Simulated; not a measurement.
The relaxed structure here is a generated cell of ScF3: the first start was made by placing the elements on the sites of a structure type, and the end was not matched to a known phase here, so it may be hypothetical.

A structure of ScF₃ relaxed with PBEsol (plane waves to 420 eV, PAW, scalar-relativistic); single points at other levels follow on the same geometry (PAW; HSE06 at 420 eV on a 6×6×4 k-mesh; no spin-orbit coupling). Space group Cccm (No. 66).

Space group Cccm (No. 66); a = 4.733 Å, b = 7.020 Å, c = 6.032 Å, α = β = γ = 90.00°

```csv
atom,site,symmetry,x,y,z
F,8h,.2.,0.0000,0.3284,0.2500
F,4c,..2/m,0.0000,0.0000,0.0000
Sc,4e,..2/m,0.2500,0.2500,0.0000
```
(The calculation used a cell of 8 atoms; values per cell refer to that cell.)

```tsv
level	gap (eV)	kind	conduction minimum
PBEsol	5.49	direct	Γ
HSE06	(withheld)	–	(withheld)
```

Complete the blanks.


- HSE06, gap (eV): 7.96
- HSE06, conduction minimum: Γ

No spin polarisation in the result.

The run could not lose the symmetry of its start, so the end can be a saddle point.

It was reached from a disturbed copy of a I4mm (No. 107) cell, against which it lies -72 meV/atom.
